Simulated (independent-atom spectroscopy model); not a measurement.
## X-ray reflectivity of NbN / GaN

Calculated: specular X-ray reflectivity by Parratt recursion with Névot-Croce roughness and Henke factors; no beam divergence or background; θ is the grazing angle of incidence, not 2θ. Photon energy 17479.3 eV; layers from the top.

```
layer  density (g/cm³)  thickness (nm)  roughness of its top (nm)
  NbN              7.4            9.42                       0.66
  GaN             6.15       substrate                       0.76
```

(θ (°), log₁₀ R): (0.100, -0.01), (0.150, -0.04), (0.200, -0.94), (0.250, -1.83), (0.300, -2.23), (0.350, -2.46), (0.400, -2.86), (0.450, -3.29), (0.500, -3.48), (0.550, -3.66), (0.600, -3.97), (0.650, -4.34), (0.700, -4.54), (0.750, -4.70), (0.800, -4.98), (0.850, -5.33), (0.900, -5.58), (0.950, -5.76), (1.000, -6.03), (1.050, -6.37), (1.100, -6.66), (1.150, -6.88), (1.200, -7.15), (1.250, -7.48), (1.300, -7.81), (1.350, -8.08), (1.400, -8.37), (1.450, -8.71)

The reflectivity stays below one half from 0.2° on. Away from its ends the grid shows no minima deeper than 0.02 in log₁₀ R, and log₁₀ R is -8.7 at 1.45°.
